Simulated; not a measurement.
# Two-dimensional Ta2NO2, first-principles data

Ta2NO2:
```
CELL_PARAMETERS angstrom
      3.00913     0.00000     0.00000
     -1.50456     2.60598     0.00000
      0.00000     0.00000    36.00000
ATOMIC_POSITIONS crystal
  O  0.33333 0.66667 0.43141
  Ta 0.66667 0.33333 0.46180
  N  0.00000 0.00000 0.49864
  Ta 0.33333 0.66667 0.53679
  O  0.00000 0.00000 0.56859
```
The run is spin-polarised; directions of the spins, atom by atom: 0 ↑ 0 ↑ 0 (0 marks very small moments; the first Ta carries most of the moment).
Free-standing layer in the xy plane with vacuum along z and no interaction between images.

Method: r²SCAN+D4 in a plane-wave PAW code. Lattice and atoms are relaxed at this level; other levels are named.

Structure:

| Item | Value |
|---|---|
| In-plane lattice | a = 3.009 Å |
| Distance between the outermost nuclei | 4.94 Å |

Electronic structure:

| Item | Value |
|---|---|
| Electronic character | metallic |
| Work function | 6.09 from the upper, 4.85 eV from the lower vacuum level |
| Step of the vacuum level across the layer | 1.23 eV |

Magnetism:

| Quantity | Value |
|---|---|
| Magnetic order | ferromagnetic |
| Net moment | 0.19 μB per atom |

Charges:

| Property | Result |
|---|---|
| Bader charges | O -1.25 to -1.18, Ta +2.05 to +2.27, N -1.88 e |

Space group P3m1 (M2XT2 MXene (mixed sites)-type). The layer was typed in or built on a layer type; whether it exists free-standing was not checked. The r²SCAN+D4 relaxation kept the symmetry of its start; whether a distortion lowers the energy is not shown. Spin order of the final state: ferromagnetic, not a proven ground state. An antiferromagnetic order in a doubled cell, the only other one run, ended higher in energy, with much smaller moments than it was started with. Other orbital occupations within this spin state were not tried. No Hubbard U is applied. Spin–orbit coupling is left out wherever it is not named.

Potentials: the later of the program's two PAW sets.
